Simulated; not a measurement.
TeO2:
```cif
data_O8Te4
_chemical_formula_sum 'Te4 O8'
_space_group_name_H-M_alt 'P 1'
_space_group_IT_number 1
_cell_length_a 4.43441
_cell_length_b 4.88378
_cell_length_c 8.78168
_cell_angle_alpha 90.000
_cell_angle_beta 90.000
_cell_angle_gamma 90.000
loop_
_space_group_symop_operation_xyz
  'x, y, z'
loop_
_atom_site_label
_atom_site_type_symbol
_atom_site_fract_x
_atom_site_fract_y
_atom_site_fract_z
_atom_site_occupancy
Te1 Te 0.38143 0.03235 0.60250 1
Te2 Te 0.11857 0.96765 0.10250 1
Te3 Te 0.88143 0.46765 0.39750 1
Te4 Te 0.61857 0.53235 0.89750 1
O1 O 0.77393 0.14321 0.53986 1
O2 O 0.72607 0.85679 0.03986 1
O3 O 0.27393 0.35679 0.46014 1
O4 O 0.22607 0.64321 0.96014 1
O5 O 0.17069 0.75321 0.27508 1
O6 O 0.32931 0.24679 0.77508 1
O7 O 0.67069 0.74679 0.72492 1
O8 O 0.82931 0.25321 0.22492 1
```

Relaxed with r²SCAN.

Question: Which orbitals make up the states near the band edges in r²SCAN (plane waves, PAW)?

Answer: Top 1 eV of the valence band: O 2p 75 %, Te 5p 12 %, Te 5s 11 %. Bottom 1 eV of the conduction band: Te 5p 67 %, O 2p 15 %, O 2s 10 %, outside the projected shells 6 %. Projections are on Löwdin-orthogonalised atomic valence shells; empty p or d shells of many metals are not among them.

Question: Tabulate the density of states.

Answer: States/eV per cell of 12 atoms, in 0.25 eV bins, energy from the valence-band maximum.

```csv
E (eV),total,O 2p,Te 5p,Te 5s
-7.85,0.57,0.16,0.06,0.26
-7.60,0.36,0.10,0.03,0.16
-7.35,0.24,0.06,0.02,0.11
-7.10,0.10,0.03,0.01,0.05
-6.85,0.00,0.00,0.00,0.00
-6.60,3.11,2.05,0.94,0.05
-6.35,5.03,3.30,1.50,0.11
-6.10,5.77,3.76,1.70,0.14
-5.85,3.65,2.26,1.06,0.19
-5.60,6.06,3.70,1.75,0.34
-5.35,4.89,3.00,1.42,0.25
-5.10,4.42,2.70,1.32,0.19
-4.85,5.08,3.15,1.51,0.17
-4.60,5.93,3.88,1.56,0.15
-4.35,3.96,2.62,1.02,0.12
-4.10,4.90,3.32,1.13,0.20
-3.85,8.43,5.98,1.72,0.27
-3.60,6.30,4.69,1.12,0.13
-3.35,7.52,5.74,1.22,0.15
-3.10,5.76,4.46,0.84,0.14
-2.85,7.75,6.26,0.92,0.19
-2.60,8.37,7.03,0.74,0.21
-2.35,6.00,5.39,0.31,0.09
-2.10,11.72,10.72,0.45,0.15
-1.85,12.15,11.11,0.46,0.19
-1.60,15.02,13.96,0.45,0.24
-1.35,16.78,15.73,0.46,0.24
-1.10,6.77,6.00,0.34,0.28
-0.85,10.28,8.55,0.77,0.74
-0.60,4.18,3.03,0.53,0.50
-0.35,9.03,6.25,1.33,1.17
-0.10,3.15,2.14,0.46,0.46
0.15,0.00,0.00,0.00,0.00
0.40,0.00,0.00,0.00,0.00
0.65,0.00,0.00,0.00,0.00
0.90,0.00,0.00,0.00,0.00
1.15,0.00,0.00,0.00,0.00
1.40,0.00,0.00,0.00,0.00
1.65,0.00,0.00,0.00,0.00
1.90,0.00,0.00,0.00,0.00
2.15,0.00,0.00,0.00,0.00
2.40,0.00,0.00,0.00,0.00
2.65,0.00,0.00,0.00,0.00
2.90,0.00,0.00,0.00,0.00
3.15,0.00,0.00,0.00,0.00
3.40,0.00,0.00,0.00,0.00
3.65,1.32,0.17,0.90,0.02
3.90,6.68,0.97,4.49,0.09
4.15,6.43,1.02,4.27,0.08
4.40,3.20,0.55,2.09,0.04
4.65,5.19,0.97,3.30,0.09
4.90,4.81,0.95,3.04,0.07
5.15,4.37,0.92,2.74,0.06
5.40,3.71,0.85,2.23,0.08
5.65,4.98,1.18,2.95,0.13
5.90,5.82,1.48,3.33,0.21
6.15,2.12,0.55,1.19,0.09
6.40,5.60,1.55,3.15,0.20
6.65,8.28,2.33,4.57,0.33
6.90,2.16,0.62,1.17,0.09
7.15,7.68,2.26,3.97,0.48
7.40,7.59,2.25,3.95,0.47
7.65,7.42,2.20,3.82,0.48
7.90,6.79,2.06,3.31,0.56
8.15,1.53,0.49,0.74,0.16
```

Space group P2_12_12_1. The first step of the workflow began from a Materials Project structure, measured or hypothetical; the Crystallography Open Database files this formula in space group No. 19, but the cells were not matched. Whether it is the stable phase at ambient conditions was not checked. The r²SCAN relaxation kept the symmetry of its start; whether a distortion lowers the energy is not shown. Scalar-relativistic: spin–orbit coupling is off unless named, which matters more the heavier the elements.

Potentials: the earlier of the program's two PAW sets.
